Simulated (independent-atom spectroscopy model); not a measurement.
Simulated ion backscattering from a thin film (Rutherford cross sections with L'Ecuyer screening, mean atomic weights, no energy loss or resonances); ideal resolution, and atoms about as light as the ion give no peak. Conditions: 0.3 MeV ¹H ions, scattering angle 170°.

**Question.** Which composition gives this spectrum?

```tsv
energy (keV)	relative intensity
233.6	12.8
258.7	14.5
271.5	11.4
291.8	100.0
```

In this model the signal per atom, relative to the largest, is 0.0183 for the peak at 233.6, 0.0484 for the peak at 258.7, 0.114 for the peak at 271.5, 1.00 for the peak at 291.8.

A. Ca₂NdAl₃O₆
B. CaNdAl₃O₇
C. CaNdAlO₄
D. Ca₂Nd₃Al₂O₉

**Answer.** B. Assignments: 233.6 O, 258.7 Al, 271.5 Ca, 291.8 Nd. Intensity over signal per atom gives O 12.8/0.0183 ≈ 700, Al 14.5/0.0484 ≈ 300, Ca 11.4/0.114 ≈ 100, Nd 100.0/1.00 ≈ 100, in the ratio 7 : 3 : 1 : 1.
